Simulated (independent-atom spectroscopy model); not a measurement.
# Ion backscattering of Rb₂BiAuCl₆

Material: Rb₂BiAuCl₆, density 4.089 g/cm³ (from a DFT-relaxed cell). Calculated for a thin film: kinematic factor at the mean atomic weight, Rutherford cross section in the laboratory frame with L'Ecuyer screening, area = atoms × cross section. Energy loss, isotope splitting and nuclear resonances are left out, resolution is ideal, and atoms about as light as the ion give no peak.

Conditions: 2 MeV ⁴He ions, scattering angle 120°.

| energy (keV) | assignment | relative intensity | kinematic factor | cross section (b/sr) |
| --- | --- | --- | --- | --- |
| 1423 | Cl | 25.2 | 0.7115 | 0.655 |
| 1738 | Rb | 40.1 | 0.8688 | 3.13 |
| 1882 | Au | 90.7 | 0.9408 | 14.1 |
| 1888 | Bi | 100.0 | 0.9442 | 15.6 |
